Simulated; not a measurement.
AlGaN2:
Space group P-4m2 (No. 115); a = b = 3.139 Å, c = 4.422 Å, α = β = γ = 90.00°

| atom | site | symmetry | x | y | z |
|---|---|---|---|---|---|
| Al | 1c | -4m2 | 0.5000 | 0.5000 | 0.5000 |
| Ga | 1a | -4m2 | 0.0000 | 0.0000 | 0.0000 |
| N | 2g | 2mm. | 0.0000 | 0.5000 | 0.2609 |

Relaxed at zero pressure with plane-wave PAW r²SCAN.

The volume is lowered by 6 % and shape and atoms relax at that volume. What pressure results, and how do the axes share the change?

14.3 GPa; a -2.0 %, b -2.0 %, c -2.1 %; the energy rises by 28 meV/atom.

The gap sampled on the k-mesh is 3.37 eV before. And after?

3.85 eV.

Give the new structure.


Space group P-4m2 (No. 115); a = b = 3.075 Å, c = 4.330 Å, α = β = γ = 90.00°

```
atom  site  symmetry       x       y       z
----  ----  --------  ------  ------  ------
Al      1c      -4m2  0.5000  0.5000  0.5000
Ga      1a      -4m2  0.0000  0.0000  0.0000
N       2g      2mm.  0.0000  0.5000  0.2610
```

The phase is kept; no other phase was compared at this pressure.

The first step of the workflow began from a Materials Project structure, measured or hypothetical; the Crystallography Open Database copy checked does not list it. With Al and Ga taken as one species the cell has the higher symmetry F-43m, so it may be an ordered model of a mixed-site phase. Whether it is the stable phase at ambient conditions was not checked. Symmetry was held in the r²SCAN relaxation; of distortions, only those at the zone centre were tested. Spin–orbit coupling is left out wherever it is not named.

Potentials: the later of the program's two PAW sets.
